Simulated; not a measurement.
Data:

GaN:
```yaml
crystal:
  lattice:
    - [5.46815, 0.00000, 0.00000]
    - [0.00000, 5.46815, 0.00000]
    - [0.00000, 0.00000, 3.18251]
  atoms:
    - { symbol: Ga, position: [0.32086, 0.67914, 0.00000] }
    - { symbol: Ga, position: [0.67914, 0.32086, 0.00000] }
    - { symbol: Ga, position: [0.82086, 0.82086, 0.50000] }
    - { symbol: Ga, position: [0.17914, 0.17914, 0.50000] }
    - { symbol: N, position: [0.31717, 0.31717, 0.00000] }
    - { symbol: N, position: [0.68283, 0.68283, 0.00000] }
    - { symbol: N, position: [0.18283, 0.81717, 0.50000] }
    - { symbol: N, position: [0.81717, 0.18283, 0.50000] }
```

This is the r²SCAN-relaxed structure.

All from r²SCAN (plane waves, PAW), unless another level is named. Give the Bader charges.

Ga +1.66, N -1.66 e.

Space group P4_2/mnm. The start of the workflow was typed in or built on a structure type; neither database checked (COD, Materials Project) lists it. It is not the phase usual at ambient conditions (space group No. 186, 216). The cell was relaxed with r²SCAN under the symmetry of its start; whether a distortion lowers the energy is not shown.

Potentials: the later of the program's two PAW sets.
